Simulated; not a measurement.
BRu (CsCl type, Pm-3m), PBEsol in a plane-wave PAW code, all energies at zero smearing, with the estimated change up to a 700 eV cutoff added, with one set of potentials and settings (totals compare only within such a set). Cell of 2 atoms (1 Ru, 1 B): -5969.190 eV.

| element | reference phase | E (eV/atom) |
|---|---|---|
| Ru | P6_3/mmc, 2 atoms in the cell | -5816.5470 |
| B | R-3m, 12 atoms in the cell | -152.6704 |

Formation energy per atom, worked out: (-5969.190 − 1×(-5816.5470) − 1×(-152.6704))/2 = 0.014 eV/atom (1 kJ per mol of atoms), at 0 K, without zero-point energy or fitted corrections.

The cell is a constructed one: a structure type filled with these elements; neither database checked (COD, Materials Project) lists it. Whether it is the stable phase at ambient conditions was not checked. The PBEsol relaxation kept the symmetry of its start; of distortions, only those at the zone centre were tested. No spin polarisation was allowed. The references are the lowest solids computed at this level, not always the standard phases.

Potentials: the earlier of the program's two PAW sets. The files were generated under PBE; for other functionals the program regenerates the frozen cores, and for LDA and PBEsol the local potential too.
